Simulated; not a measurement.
The cell whose phonons are given is a generated cell of Ta: the first start was made by placing the elements on the sites of a structure type, and the end was not matched to a known phase here, so it may be hypothetical. Known forms of Ta include space group No. 229.

Phonons of a relaxed structure of Ta by density-functional perturbation theory (low response-accuracy setting, no LO–TO term) at Γ and zone-boundary points with q components 0 or ½ of the primitive reciprocal vectors. All values below come from PBEsol (plane waves to 420 eV, PAW, scalar-relativistic). Γ-centred k-mesh 20×20×10, Fermi–Dirac smearing 0.05 eV. The values are rounded to 5 cm⁻¹; in metals and narrow-gap cells they move by 10 % and more with mesh and smearing.

```
Ta
1.0
    1.35003    -2.71750     0.00000
    1.35003     2.71750     0.00000
    0.00000     0.00000     4.91739
Ta
2
Direct
  0.86633   0.13367   0.25000
  0.13367   0.86633   0.75000
```

Space group Cmcm (No. 63), AFLOW prototype A_oC4_63_c (A20).

| q | wavenumbers (cm⁻¹; i marks imaginary) |
|---|---|
| Γ | 90i, 0 (×3), 105, 185 |
| S (½, 0, 0) | 60, 105, 125, 145, 185, 195 |
| Y (½, ½, 0) | 70i, 80, 115, 120, 145, 155 |
| Z (0, 0, ½) | 60i (×2), 65 (×2), 130 (×2) |

It is dynamically unstable: imaginary modes at Γ (90i cm⁻¹), Y (½, ½, 0) (70i cm⁻¹), Z (0, 0, ½) (60i cm⁻¹).

Following the mode at Γ: The pattern moves Ta by 1.00 (largest amplitude of each element, relative to the largest of all) and lowers the symmetry to P2₁/m (No. 11) in a cell of 2 atoms. On relaxation it does not go back: it reaches Im-3m (No. 229), bcc (W type), 0.22 eV/atom below the parent; volume -2.0 %.

```cif
data_Ta2
_chemical_formula_sum 'Ta2'
_space_group_name_H-M_alt 'Im-3m'
_space_group_IT_number 229
_space_group_name_Hall '-I 4 2 3'
_cell_length_a 3.28192
_cell_length_b 3.28192
_cell_length_c 3.28192
_cell_angle_alpha 90.000
_cell_angle_beta 90.000
_cell_angle_gamma 90.000
loop_
_atom_site_label
_atom_site_type_symbol
_atom_site_symmetry_multiplicity
_atom_site_Wyckoff_symbol
_atom_site_fract_x
_atom_site_fract_y
_atom_site_fract_z
_atom_site_occupancy
Ta1 Ta 2 a 0.00000 0.00000 0.00000 1
```
(The calculation used a cell of 1 atom; values per cell refer to that cell.)

No spin polarisation in the result.
